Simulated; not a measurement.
LaB₂ in a hypothetical CaC2-type cell (I4/mmm, with B–B pairs along c), relaxed and computed with several functionals (plane waves, PAW).

| functional | a (Å) | c (Å) | V (Å³/atom) | ΔH_f (eV/atom) | B₀ by P(V) fit (GPa) |
|---|---|---|---|---|---|
| r²SCAN | 4.071 | 7.008 | 19.36 | 0.41 | 63.8 |
| PBEsol | 3.975 | 6.897 | 18.16 | 0.54 | 67.5 |
| PBE | 4.039 | 6.981 | 18.98 | 0.48 | 62.6 |

Typed or built starts, not in the databases checked: LaB2, CaC2 type. All cells were relaxed under the symmetry of their starts (and spin orders); stability against distortions was not tested throughout. Scalar-relativistic: spin–orbit coupling is off unless named, which matters more the heavier the elements.

Potentials: the earlier of the program's two PAW sets. The files were generated under PBE; for other functionals the program regenerates the frozen cores, and for LDA and PBEsol the local potential too.

The program is a plane-wave DFT code.

Formation energies count from the lowest solids of the elements computed at the same level, not from gases.
